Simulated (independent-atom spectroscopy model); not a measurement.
**CaB₂H₈: neutron scattering length density**

Material: CaB₂H₈, density 1.067 g/cm³ (from a DFT-relaxed cell). Computed from tabulated neutron scattering lengths and cross sections; absorption goes as the wavelength, and magnetic scattering is left out.

Wavelength 4 Å, hydrogen as deuterium at the same cell volume (the density given is that of the natural compound).

- Scattering length density: 6.33 × 10⁻⁶ Å⁻²
- Absorption coefficient: 31.4 cm⁻¹
- Incoherent coefficient: 0.183 cm⁻¹
- N × coherent cross section (no crystal structure): 0.503 cm⁻¹
- 1/e length, absorption and incoherent: 0.316 mm
- X-ray scattering length density at Cu Kα (rₑNΣf₁, Henke): 9.96 × 10⁻⁶ Å⁻²
